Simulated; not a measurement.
The relaxed structure here is a generated cell of GaAs: the first start was made by placing the elements on the sites of a structure type, and the end was not matched to a known phase here, so it may be hypothetical. Known forms of GaAs include space group No. 216.

A relaxed structure of GaAs. These are PBE (plane waves to 420 eV, PAW, scalar-relativistic) values and carry that method's errors.

```cif
data_AsGa
_chemical_formula_sum 'As1 Ga1'
_space_group_name_H-M_alt 'P 1'
_space_group_IT_number 1
_cell_length_a 3.81260
_cell_length_b 3.81260
_cell_length_c 3.81260
_cell_angle_alpha 120.022
_cell_angle_beta 119.976
_cell_angle_gamma 90.001
loop_
_space_group_symop_operation_xyz
  'x, y, z'
loop_
_atom_site_label
_atom_site_type_symbol
_atom_site_fract_x
_atom_site_fract_y
_atom_site_fract_z
_atom_site_occupancy
As1 As 0.50000 0.00000 0.50000 1
Ga1 Ga 0.00000 0.50000 0.50000 1
```

Q: Find the space group and the Wyckoff positions (tolerance 0.01 Å).

A: Space group Fm-3m (No. 225); a = b = c = 5.3918 Å, α = β = γ = 90.00°

```json
[
 {"atom": "As", "site": "4a", "symmetry": "m-3m", "x": "0.0000", "y": "0.0000", "z": "0.0000"},
 {"atom": "Ga", "site": "4b", "symmetry": "m-3m", "x": "0.5000", "y": "0.5000", "z": "0.5000"}
]
```

This is the rock salt type.

Q: Give the shortest distances between elements (the closest pairs, up to four, under 3.6 Å).

A: As–Ga 2.70 Å.

The volume per atom comes out as 19.59 Å³, the band gap is no gap (metallic) and the density of states at the Fermi level is about 0.59 states/eV/atom (0.05 eV Fermi–Dirac broadening, 17×17×17 k-mesh).

No spin polarisation in the result.

The run could not lose the symmetry of its start: the end is stationary, and may be a saddle point rather than a minimum.
